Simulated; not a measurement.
An input:

Input:
```yaml
crystal:
  lattice:
    - [1.5957513465, -6.9582470402, 0.0]
    - [1.5957513465, 6.9582470402, 0.0]
    - [0.0, 0.0, 3.1021132259]
  atoms:
    - { symbol: W, position: [0.0899953724, 0.9100046276, 0.75] }
    - { symbol: W, position: [0.9100046276, 0.0899953724, 0.25] }
    - { symbol: Al, position: [0.6997216174, 0.3002783826, 0.25] }
    - { symbol: Al, position: [0.3002783826, 0.6997216174, 0.75] }
    - { symbol: B, position: [0.5343093799, 0.4656906201, 0.25] }
    - { symbol: B, position: [0.4656906201, 0.5343093799, 0.75] }
kpoints:
  mp_grid: { grid: [13, 13, 13] }
  band_path:
    path:
      - [[0.0, 0.0, 0.0], [-0.5, 0.5, 0.0], [-0.263148335, 0.736851665, 0.0]]  # Γ-Y-C_0
      - [[0.263148335, 0.263148335, 0.0], [0.0, 0.0, 0.0], [0.0, 0.0, 0.5], [0.263148335, 0.263148335, 0.5]]  # Σ_0-Γ-Z-A_0
      - [[-0.263148335, 0.736851665, 0.5], [-0.5, 0.5, 0.5], [-0.5, 0.5, 0.0]]  # E_0-T-Y
      - [[0.0, 0.0, 0.0], [0.0, 0.5, 0.0], [0.0, 0.5, 0.5], [0.0, 0.0, 0.5], [-0.5, 0.5, 0.5]]  # Γ-S-R-Z-T
    npoints: 10
basis: { xc_grid: 2 }
hamiltonian:
  xc: pbesol
  pseudopotentials: { kind: paw }
scf:
  n_extra_bands: 12
  convergence: { dr2_threshold: 0.0000000001 }
  occupations: { method: gaussian, width: 0.05 }
checkpoint: { write: metal.run }
output:
  forces: true
  stress: true
  eigenvalues: true
  cutoff_correction: 700 eV
  dos:
    e_range: [-15.0, 12.0]
    de: 0.05
    nscf_kmesh: { grid: [20, 20, 20] }
    projected: { site_lists: { cell: [Al, B, W] } }
```

Task: How many symmetry operations and irreducible k-points will the run report?

Result: 8 operations, 343 of 2197 k-points.

Task: With a cutoff of 420 eV, how many plane waves at Γ?

Result: 1345.

It took very roughly 4 core-minutes on shared server cores.

Space group Cmcm. The workflow started from an entry of the Crystallography Open Database (COD, 293 K). Whether it is the stable phase at ambient conditions was not checked. The PBEsol relaxation kept the symmetry of its start; whether a distortion lowers the energy is not shown. No spin polarisation was allowed. Spin–orbit coupling is left out wherever it is not named.

Potentials: the later of the program's two PAW sets.

The program is a plane-wave DFT code.
